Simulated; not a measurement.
According to the unnamed program at the r²SCAN level (PAW), La$_{3}$In in the Cu3Au type structure (Pm-3m) relaxes to a = 5.076 Å. In has 12 nearest neighbours from 3.59 Å (cuboctahedral). Against the elements it lies at -0.38 eV/atom, with no fitted shifts.

Electronic character: metallic (no gap).

The first step of the workflow began from a Materials Project structure, measured or hypothetical; the Crystallography Open Database files this formula in space group No. 221, but the cells were not matched. Its standing as an ambient phase is unchecked. Symmetry was held in the r²SCAN relaxation; its stability against distortions is not shown here. The references are the lowest solids computed at this level, not always the standard phases. Scalar-relativistic: spin–orbit coupling is off unless named, which matters more the heavier the elements.

Potentials: the later of the program's two PAW sets.
